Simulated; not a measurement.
Input:

ZnS:
```yaml
crystal:
  lattice:
    - [0.00000, 2.48307, 2.48307]
    - [2.48307, 0.00000, 2.48307]
    - [2.48307, 2.48307, 0.00000]
  atoms:
    - { symbol: Zn, position: [0.00000, 0.00000, 0.00000] }
    - { symbol: S, position: [0.50000, 0.50000, 0.50000] }
```

This is the LDA-relaxed structure.

### Question
All from LDA (plane waves, PAW), unless another level is named. Estimate the Young's modulus.

### Answer
141 GPa.

### Question
And the elastic constants (relaxed ions, GPa)?

### Answer
C11 = 175, C12 = 74.3, C44 = 58.1.

Space group Fm-3m (rock salt). This is a known high-pressure phase of the composition, computed here at zero pressure and temperature. The cell was relaxed with LDA under the symmetry of its start; of distortions, only those at the zone centre were tested. As this level gives no gap, shear constants depend on the k-mesh and smearing (Fermi–Dirac, 0.1 eV here).

Potentials: the earlier of the program's two PAW sets. The files were generated under PBE; for other functionals the program regenerates the frozen cores, and for LDA and PBEsol the local potential too.
